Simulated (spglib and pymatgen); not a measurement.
Given:

```
CELL_PARAMETERS angstrom
      3.92688     0.00000     0.00000
      0.00000     4.00305     0.00000
     -0.54915     0.00000     5.57243
ATOMIC_POSITIONS crystal
  Ag 0.18402 0.25000 0.21808
  Ag 0.81598 0.75000 0.78192
  Cl 0.70766 0.75000 0.26256
  Cl 0.29234 0.25000 0.73744
```

Problem. Reduce this cell to its standard setting and name the space group.

Solution. Monoclinic, point group 2/m, Pearson symbol mP4; the primitive cell holds 4 atoms. Sites, in one of the equivalent choices of origin:

Space group P2₁/m (No. 11); a = 3.927 Å, b = 4.003 Å, c = 5.599 Å, α = 90.00°, β = 95.63°, γ = 90.00°

| atom | site | symmetry | x | y | z |
|---|---|---|---|---|---|
| Ag | 2e | m | 0.1840 | 0.2500 | 0.2181 |
| Cl | 2e | m | 0.2923 | 0.2500 | 0.7374 |

The structure is the DFT-relaxed one (GGA, GGA+U or r2SCAN) of Materials Project entry mp-570687. Worked out with spglib and pymatgen to 0.01 Å.
